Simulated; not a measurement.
Consider the following.

Ni:
```
CELL_PARAMETERS angstrom
      2.44546     0.00000     0.00000
     -1.22273     2.11783     0.00000
      0.00000     0.00000     4.07738
ATOMIC_POSITIONS crystal
  Ni 0.33333 0.66667 0.25000
  Ni 0.66667 0.33333 0.75000
```
The run is spin-polarised.

This is the r²SCAN-relaxed structure.

Task: All from r²SCAN in a plane-wave PAW code, unless another level is named. Estimate the magnetic order.

Result: ferromagnetic.

Space group P6_3/mmc (hcp (Mg type)). The workflow started from a Materials Project entry (that database holds measured and hypothetical structures alike); the Crystallography Open Database files this formula in space group No. 194, but the cells were not matched. It is not the phase usual at ambient conditions (space group No. 225). Symmetry was held in the r²SCAN relaxation; its stability against distortions is not shown here. The final state is ferromagnetic, chosen from 5 collinear starts compared on coarse meshes (ties went to the first, and starts can fall back to one state), not a proven ground state. Other orbital occupations within this spin state were not tried. For itinerant 3d metals, meta-GGAs of the SCAN family and hybrids are commonly reported to give too large moments.

Potentials: the earlier of the program's two PAW sets. The files were generated under PBE; for other functionals the program regenerates the frozen cores, and for LDA and PBEsol the local potential too.
